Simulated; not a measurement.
Bi2Pd (space group C2/m)

```
Bi2Pd
1.0
    4.25149     0.00000     0.00000
   -0.00343     5.64631     0.00000
   -2.12239    -1.39062     6.19418
Bi Pd
4 2
Cartesian
  0.00199   1.34826   1.93564
  2.12368   2.90743   4.25854
  2.12419   4.27137   0.90777
  0.00148  -0.01568   5.28641
 -0.00184   4.07199   2.77668
  2.12751   0.18370   3.41750
```

The slice is a (100) plane (indices of the conventional cell) through the point (0.776, 0.168, 0.552) (fractional), spanned by u = [100] and v = [010] in vectors of this cell: u (4.25 Å) and v (5.65 Å, at 90° to u). It covers one period; positions are fractions (u, v).

All values below come from PBEsol (plane waves to 420 eV, PAW, scalar-relativistic). k mesh 12×9×8. Inside the PAW spheres the values are not all-electron values, and peaks at nuclei hang on which shells count as valence. Bi2Pd is run without spin polarisation. Bi2Pd was relaxed with its symmetry unable to fall. Spin-orbit coupling is left out, though Bi is heavy. The relaxation of Bi2Pd began in P-1 and ended in this group.

### Question
Sketch the electrostatic potential energy of an electron, from the cell's mean on this plane as a map.

### Answer
```
|xxxxx589999985xxxx|
|xxxx16898889861xxx|
|xxx057876667875xxx|
|xx157764101467750x|
|5568873xxxxx378865|
|7888850xxxxx058888|
|778874xxxxxxx47887|
|446663xxxxxxx36664|
|0024540xxxxx045420|
|0001453xxxxx354100|
|xx003554212455300x|
|xxx0267776777620xx|
|xxx0268999998620xx|
|xx004789999987300x|
|000257999999975200|
|002578999899987520|
|456789988888998765|
|667899887778899876|
|456889877677898865|
|xx057888777888751x|
|xxxx578877788750xx|
|xxxx16888888861xxx|
|xxxxx589999985xxxx|
|xxxxx589999985xxxx|
```
Scale: ten equal steps from 1.00 (start of '0') to 9.98 (end of '9'), in the order '0123456789'. Values: electrostatic potential energy of an electron, from the cell's mean, in eV. The map has 18 points along u (one character each, u = 0 at the left) and 24 along v (v = 0 in the bottom row). Points within 1 Å of a nucleus are blanked (x), as the pseudised field means little there. Values under 1 eV are set to 1. The zero, the cell's mean, hangs on the PAW cores.
